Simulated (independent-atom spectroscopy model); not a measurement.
Calculated for a thin film: kinematic factor at the mean atomic weight, Rutherford cross section in the laboratory frame with L'Ecuyer screening, area = atoms × cross section. Energy loss, isotope splitting and nuclear resonances are left out, resolution is ideal, and atoms about as light as the ion give no peak. Conditions: 3 MeV ⁷Li ions, scattering angle 160°.

Q: Which composition gives this spectrum?

```
energy (keV)  relative intensity
        2302               100.0
        2398                64.3
```

In this model the signal per atom, relative to the largest, is 0.778 for the peak at 2302, 1.00 for the peak at 2398.

A. SbRh
B. SbRh₂
C. Sb₃Rh
D. Sb₂Rh

A: B. Assignments: 2302 Rh, 2398 Sb. Intensity over signal per atom gives Rh 100.0/0.778 ≈ 130, Sb 64.3/1.00 ≈ 64, in the ratio 2 : 1.
